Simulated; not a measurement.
ThSc3

Computed with an electronic-structure code (plane waves, PAW, 420 eV cutoff): PBEsol, scalar-relativistic, no spin polarisation, 10×10×10 k-mesh, Gaussian smearing of 0.05 eV; PAW files: the program's generated set soft_2.

```
Sc Th
1.0
    -2.36735    2.36735    4.52810
     2.36735   -2.36735    4.52810
     2.36735    2.36735   -4.52810
Sc Th
3 1
Direct
  0.75000 0.25000 0.50000
  0.25000 0.75000 0.50000
  0.50000 0.50000 0.00000
  0.00000 0.00000 0.00000
```

The chain of runs began from a structure of the Materials Project database, expanded in volume; all values here are this work's own. Such entries can be computed or ordered models and not known phases.

The cell has space group I4/mmm (read at 0.01 Å). In it the stress is 0.02, 0.02, -0.03, 0.00, 0.00, 0.00 GPa and the largest force component 0.000 eV/Å. Each change below starts from this cell, without further relaxation. Stress is in GPa, positive in compression, in the order xx, yy, zz, yz, xz, xy; energies are counted from the cell above and are free energies with the smearing's entropy, which match forces and stress in a metal.

Task: One atom was moved along a Cartesian axis, and these forces appeared. Which atom, and about how far?
```tsv
atom	Fx (eV/Å)	Fy	Fz
Sc1	0.023	0.000	0.000
Sc2	-0.090	0.000	0.000
Sc3	0.028	0.000	0.001
Th4	0.038	0.000	-0.001
```

Result: Atom 2 (Sc) is moved by 0.02 Å along x; the energy changes by 0.9 meV per cell.

No spin–orbit coupling, a notable omission for heavy elements.

Run times: of two timed runs behind this (PBEsol single point; inputs of 4 atoms), the shorter took 23 s of wall time and the longer 26 s, on 4 threads (processor not recorded). Launch command: `dft run input.yaml --threads 4 --pin off --max-ram 4096MiB --backend cpu --events-out ev --progress --plain --runs-dir out`. The program was a development build.
